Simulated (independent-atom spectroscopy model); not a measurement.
## X-ray reflectivity of La₂O₃ / IrO₂ / GaN

Calculated: specular X-ray reflectivity by Parratt recursion with Névot-Croce roughness and Henke factors; no beam divergence or background; θ is the grazing angle of incidence, not 2θ. Photon energy 8047.8 eV; layers from the top.

```csv
layer,density (g/cm³),thickness (nm),roughness of its top (nm)
La₂O₃,5.72,12.3,0.88
IrO₂,10.87,25.1,0.58
GaN,6.15,substrate,0.61
```

(θ (°), log₁₀ R): (0.080, -0.03), (0.110, -0.05), (0.140, -0.06), (0.170, -0.08), (0.200, -0.10), (0.230, -0.13), (0.260, -0.17), (0.290, -0.22), (0.320, -0.32), (0.350, -0.55), (0.380, -1.23), (0.410, -1.00), (0.440, -0.81), (0.470, -1.12), (0.500, -1.13), (0.530, -1.75), (0.560, -2.10), (0.590, -2.26), (0.620, -2.99), (0.650, -2.48), (0.680, -2.71), (0.710, -2.64), (0.740, -2.19), (0.770, -2.23), (0.800, -2.68), (0.830, -2.96), (0.860, -2.77), (0.890, -3.00), (0.920, -3.76), (0.950, -3.83), (0.980, -4.00), (1.010, -4.24), (1.040, -3.30), (1.070, -3.08), (1.100, -3.29), (1.130, -3.83), (1.160, -3.74), (1.190, -3.54), (1.220, -3.74), (1.250, -4.33)

The reflectivity stays below one half from 0.32° on. Away from its ends the grid shows 6 minima deeper than 0.02 in log₁₀ R, and log₁₀ R is -4.3 at 1.25°. Above the critical angle this step would barely resolve the fastest fringes.
